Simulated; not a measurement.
Input file for the program:

Input:
```yaml
crystal:
  lattice:
    - [-1.6010702719, 1.6010702719, 3.9098699607]
    - [1.6010702719, -1.6010702719, 3.9098699607]
    - [1.6010702719, 1.6010702719, -3.9098699607]
  atoms:
    - { symbol: Si, position: [0.6646740881, 0.6646740881, 0.0] }
    - { symbol: Si, position: [0.3353259119, 0.3353259119, 0.0] }
    - { symbol: Mo, position: [0.0, 0.0, 0.0] }
kpoints:
  mp_grid: { grid: [18, 18, 18] }
hamiltonian:
  xc: r2scan
  pseudopotentials: { paw: { folder: ./paw }, kind: paw }
scf:
  occupations: { method: gaussian, width: 0.05 }
relax:
  f_tol: 0.01
  max_steps: 60
  cell: { stress_tol: 0.015 }
output: { eigenvalues: true }
```

Output (shortened):

```
Pseudopotential: Si, paw, valence charge 4
Pseudopotential: Mo, paw, valence charge 14
Functional definition: r2SCAN
Crystal: 3 atoms, lattice volume = 40.091 Å³
Basis set: ecut = 500 eV, 1023 PW (Γ), exchange–correlation on 144×144×144 points (64 copies of the dense FFT grid, shifted against one another)
Bands: 15, of which v1, the nominal top of the filled ones, is band 11 counted from 1 (10 counted from 0)
Symmetry: 16 space group operations
Space group: I4/mmm (ITA 139), of the structure as read, at distance tolerance 3.4e-5 Å
k-points: 480 of 5832
SCF iter   1: F=—  HF=-6248.023578 eV  |F-HF|=—  |Δ(HF+E_count)|=         —  Δρ=9.05e-2  dr2=4.82e0  dr2_τ=1.81e-1  ethr=3.10e-3  ⟨swp⟩=6.0  Hψ=43898  notcnv=0
preconditioner: auto → Kerker (q_TF=auto, 2.469 Å⁻¹)
SCF iter   2: F=—  HF=-6247.155208 eV  |F-HF|=—  |Δ(HF+E_count)|=   8.68e-1  Δρ=3.40e-2  dr2=3.86e-1  dr2_τ=1.07e-1  ethr=3.10e-3  ⟨swp⟩=2.3  Hψ=17950  notcnv=0  defer=19
SCF iter   3: F=—  HF=-6247.158596 eV  |F-HF|=—  |Δ(HF+E_count)|=   3.39e-3  Δρ=1.55e-2  dr2=7.65e-2  dr2_τ=1.85e-3  ethr=1.76e-3  ⟨swp⟩=2.4  Hψ=12078  notcnv=0  defer=19
SCF iter   4: F=—  HF=-6247.165960 eV  |F-HF|=—  |Δ(HF+E_count)|=   7.36e-3  Δρ=3.81e-3  dr2=6.87e-3  dr2_τ=4.74e-4  ethr=3.48e-4  ⟨swp⟩=2.8  Hψ=12431  notcnv=0  defer=19
SCF iter   5: F=—  HF=-6247.165403 eV  |F-HF|=—  |Δ(HF+E_count)|=   5.56e-4  Δρ=3.88e-4  dr2=9.74e-5  dr2_τ=1.11e-5  ethr=3.12e-5  ⟨swp⟩=2.1  Hψ=13244  notcnv=0  defer=11
SCF iter   6: F=—  HF=-6247.165426 eV  |F-HF|=—  |Δ(HF+E_count)|=   2.26e-5  Δρ=9.72e-5  dr2=4.20e-6  dr2_τ=6.02e-8  ethr=4.43e-7  ⟨swp⟩=2.1  Hψ=10947  notcnv=0  defer=11
SCF iter   7: F=—  HF=-6247.165434 eV  |F-HF|=—  |Δ(HF+E_count)|=   7.65e-6  Δρ=2.26e-5  dr2=1.97e-7  dr2_τ=9.13e-9  ethr=1.91e-8  ⟨swp⟩=2.0  Hψ=10548  notcnv=0  defer=11
SCF iter   8: F=-6247.165434 eV  HF=-6247.165434 eV  |F-HF|=1.14e-9  |Δ(HF+E_count)|=   3.26e-7  Δρ=3.16e-6  dr2=3.76e-9  dr2_τ=3.27e-10  ethr=4.55e-10  ⟨swp⟩=5.6  Hψ=32887  notcnv=0
SCF 1 converged in 8 iterations: F = -6247.165434 eV  dr2 = 3.76e-9
relax step   1: F+E_penalty+E_count = -6247.16543383 eV  Δ(F+E_penalty+E_count) = +0.000e0 eV  max|allowed force component| = 7.682e-3 eV/Å  Δτ_max = 0.0000 Å  P = -0.005 GPa  Ω = 40.091 Å³  (8 SCF iters, dr2 threshold 1.00e-7 eV, accepted)
Crystal: 3 atoms, lattice volume = 40.091 Å³
iter 1 solved again at ethr=3.80e-8 eV; its pass at ethr=3.10e-3 eV (dr2=8.35e-6 eV) is discarded
SCF iter   1: F=—  HF=-6247.165435 eV  |F-HF|=—  |Δ(HF+E_count)|=         —  Δρ=3.10e-6  dr2=3.61e-9  dr2_τ=3.10e-10  ethr=3.80e-8  ⟨swp⟩=3.6  Hψ=64737  notcnv=0
preconditioner: auto → Kerker (q_TF=auto, 2.469 Å⁻¹)
SCF iter   2: F=—  HF=-6247.165434 eV  |F-HF|=—  |Δ(HF+E_count)|=   1.40e-6  Δρ=2.20e-6  dr2=1.91e-9  dr2_τ=1.35e-11  ethr=1.64e-11  ⟨swp⟩=2.2  Hψ=12113  notcnv=0
SCF iter   3: F=—  HF=-6247.165434 eV  |F-HF|=—  |Δ(HF+E_count)|=  9.37e-10  Δρ=3.03e-7  dr2=1.83e-11  dr2_τ=7.94e-12  ethr=8.70e-12  ⟨swp⟩=2.0  Hψ=10242  notcnv=0
SCF iter   4: F=—  HF=-6247.165434 eV  |F-HF|=—  |Δ(HF+E_count)|=  5.09e-11  Δρ=1.38e-7  dr2=4.56e-12  dr2_τ=1.92e-13  ethr=1.00e-12  ⟨swp⟩=5.4  Hψ=30786  notcnv=0
SCF iter   5: F=-6247.165434 eV  HF=-6247.165434 eV  |F-HF|=3.64e-12  |Δ(HF+E_count)|=  1.82e-11  Δρ=3.04e-8  dr2=4.78e-13  dr2_τ=5.87e-14  ethr=1.00e-12  ⟨swp⟩=5.0  Hψ=28209  notcnv=0
SCF 2 converged in 5 iterations: F = -6247.165434 eV  dr2 = 4.78e-13
relax step   2: F+E_penalty+E_count = -6247.16543383 eV  Δ(F+E_penalty+E_count) = -6.621e-10 eV  max|allowed force component| = 7.673e-3 eV/Å  Δτ_max = 0.0000 Å  P = -0.006 GPa  Ω = 40.091 Å³  stress off target by 6.98e-3 GPa  SCF on the basis re-selected at …
basis re-selected at this cell: Δ(F+E_penalty+E_count) = -6.621e-10 eV, ΔP =  0.000 GPa vs the last step
the relaxation is at rest under the 16 symmetry operations that the run kept from its start: a minimum is not shown …
SCF converged after 5 iterations
Stability not checked: this state was not tested for a lower state beside it, because too few of the mixer's solves of this state at the end of the SCF gave a …
Free energy (F): -6247.165434 eV
Harris-Foulkes:  -6247.165434 eV  (|F-HF|=3.64e-12)
Internal energy: -6247.165087 eV  (E = F + TS)
E sigma→0 (E₀):  -6247.165260 eV
Entropy (-TS):   -0.000347 eV (-0.116 meV/atom)
Fermi energy:    15.994508 eV
--- Per-component energies (eV) ---
  E_band       = -60.755821
  E_kinetic    = 511.486421
  E_local      = -1124.083803  (includes V_loc(G=0)·N_el)
  E_nonlocal   = 190.654344
  E_hartree    = 429.431785
  E_xc         = -280.313712
  E_vxc        = -353.861922  (∫ρ·V_xc dr)
  E_paw        = -4265.170518  (= ΣΔE_a)
  E_vpaw       = -164.754796  (= ΣTr[D̂ρ^β])
  E_aug_tail   = 0.000045  (compensation charges beyond the density's cutoff)
  E_vtau       = 20.940343  (kinetic-family band-sum trace: ∫τ·v_τ [+ j·A + Jᵃ·Aᵃ] dr)
  E_ewald      = -1708.795582
  E_core_change = -0.374067  (= ΣΔE_core)
  E_smearing   = -0.000347  (= −TS)
  E_closure    =  0.000000  (closes the sum)
  Σ components = -6247.165434   (vs F -6247.165434, Δ=0.00e0)
  [band-id]    e_kinetic+e_local+e_nonlocal+2·e_hartree+e_vxc+e_vpaw+e_augmentation_tail+e_vtau = -60.755798   (vs E_band -60.755821, Δ=2.22e-5)
--- Forces (eV/Å), atoms counted from 1 ---
  atom   1  Si     0.00000000     0.00000000     0.00767285
  atom   2  Si     0.00000000     0.00000000    -0.00767285
  atom   3  Mo     0.00000000     0.00000000     0.00000000
  max |Σ_I F_I| component: 6.94e-17 eV/Å
--- Stress (GPa, compression-positive) ---
       -0.006982       0.000000       0.000000
        0.000000      -0.006982       0.000000
        0.000000       0.000000      -0.002677
  P = ⅓ Tr σ = -0.0055 GPa (-0.055 kbar)
--- Band table (eV; the first three rows and the last of 480) ---
  k-point 0: bands = ["-46.6363", "-20.0561", "-19.9681", "-19.9681", "1.8199", "9.2334", "12.5479", "12.8931", "13.2018", "13.2018", "16.3515", "19.4175", "19.4881", "19.6758", "19.6758"]
  k-point 1: bands = ["-46.6351", "-20.0544", "-19.9765", "-19.9752", "1.9216", "9.3233", "12.1069", "12.9155", "12.9402", "13.6734", "15.9587", "19.1340", "19.5745", "19.6195", "19.7320"]
  k-point 2: bands = ["-46.6315", "-20.0495", "-20.0003", "-19.9955", "2.2223", "9.5737", "11.5387", "12.3069", "12.9874", "14.2656", "15.0284", "18.6471", "19.5311", "19.8678", "19.9205"]
  k-point 479: bands = ["-46.6356", "-20.0855", "-19.9703", "-19.9703", "3.8706", "5.3006", "12.3698", "13.7519", "15.3952", "15.3952", "15.4477", "15.4477", "16.4958", "21.1716", "21.8150"]
--- Relaxed structure (1 steps of the walk, 1 accepted, 1 SCFs on fresh bases) ---
  F+E_penalty+E_count = -6247.16543383 eV   max|allowed force component| = 7.673e-3 eV/Å   (the final SCF, on the basis selected at the relaxed cell)
  cell:  # Å, volume = 40.0906 Å³
    - [-1.6010702719, 1.6010702719, 3.9098699607]
    - [1.6010702719, -1.6010702719, 3.9098699607]
    - [1.6010702719, 1.6010702719, -3.9098699607]
  atoms:
    - { symbol: Si, position: [0.6646740881000001, 0.6646740881000001, 0.0] }
    - { symbol: Si, position: [0.3353259119, 0.3353259119, 0.0] }
    - { symbol: Mo, position: [0.0, 0.0, 0.0] }
```

Cost: about 90 core-seconds (a rough figure) on shared cores.

Symmetry was held in the r²SCAN relaxation. The run is not spin-polarised. Scalar-relativistic: spin–orbit coupling is off unless named, which matters more the heavier the elements.

Potentials: the earlier of the program's two PAW sets. The files were generated under PBE; for other functionals the program regenerates the frozen cores, and for LDA and PBEsol the local potential too.

The program is a plane-wave DFT code.
